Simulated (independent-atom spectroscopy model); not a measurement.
Peak areas are calculated for a homogeneous solid (computed cross sections, dipole angular factors, TPP-2M paths, tabulated binding energies of the elements, no chemical shifts). The TPP-2M gap parameter is set to 0, which shortens the paths if the solid is an insulator. At this photon energy non-dipole terms are ignored and TPP-2M is extrapolated. Listed are full shells bound by more than 14 eV, with kinetic energy above 150 eV and area above 1 % of the strongest (a doublet is listed only if both partners pass the cuts on binding and kinetic energy, and then whole if its stronger partner passes 1 %); Auger lines and the 2s levels of N, O and F are left out, and shallow levels are bands in real solids. Conditions: photon energy 9251.7 eV, 54.7° between source and analyser; density 5.142 g/cm³.

Task: Which composition gives this spectrum?

| binding energy (eV) | relative intensity |
| --- | --- |
| 16.8 | 1.1 |
| 19.3 | 0.65 |
| 102.5 | 2.0 |
| 105.3 | 1.5 |
| 149.7 | 2.3 |
| 196.0 | 6.9 |
| 205.8 | 4.1 |
| 274.7 | 5.3 |
| 836.0 | 9.9 |
| 853.0 | 7.3 |
| 1128.0 | 30.2 |
| 1209.0 | 17.6 |
| 1362.0 | 20.1 |
| 1839.0 | 30.6 |
| 5483.0 | 100.0 |
| 5891.0 | 54.2 |
| 6266.0 | 40.4 |

In this model the signal per atom, relative to the largest, is 1.00 for the peak at 5483.0, 0.153 for the peak at 1839.0.

A. La₅Si₃
B. La₂Si₃
C. La₃Si₂
D. LaSi₂

Result: D. Assignments: 16.8 La 5p3/2, 19.3 La 5p1/2, 102.5 La 4d5/2, 105.3 La 4d3/2, 149.7 Si 2s, 196.0 La 4p3/2, 205.8 La 4p1/2, 274.7 La 4s, 836.0 La 3d5/2, 853.0 La 3d3/2, 1128.0 La 3p3/2, 1209.0 La 3p1/2, 1362.0 La 3s, 1839.0 Si 1s, 5483.0 La 2p3/2, 5891.0 La 2p1/2, 6266.0 La 2s. Intensity over signal per atom gives La 100.0/1.00 ≈ 100, Si 30.6/0.153 ≈ 200, in the ratio 1 : 2.
